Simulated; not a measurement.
Q: Each is relaxed and computed with an electronic-structure code at the PBEsol level (PAW). Which is the only one with a gap?
A) LaB6, Pm-3m (La on 1a, B on 6f)
B) BAs, P6_422 (B on 3c, As on 3d)
C) BC5, P3m1 (Pearson symbol hP6)
D) InAs, CsCl type

A: B, BAs, P6_422 (B on 3c, As on 3d). BAs: gap 0.31 eV (indirect); BC5: metal; InAs: metal; LaB6: metal. Constructed cells (a structure type filled with these elements, in neither database checked): InAs, CsCl type. Built on a structure type that need not be the filed one of that space group: BC5, P3m1 (Pearson symbol hP6). Typed or built starts, not in the databases checked: BAs, P6_422 (B on 3c, As on 3d). Not the usual ambient phase: BAs, P6_422 (B on 3c, As on 3d); InAs, CsCl type. Standing as an ambient phase not checked: BC5, P3m1 (Pearson symbol hP6). All cells were relaxed under the symmetry of their starts (and spin orders); stability against distortions was not tested throughout. Spin–orbit coupling is left out wherever it is not named.

Potentials: the earlier of the program's two PAW sets. The files were generated under PBE; for other functionals the program regenerates the frozen cores, and for LDA and PBEsol the local potential too.
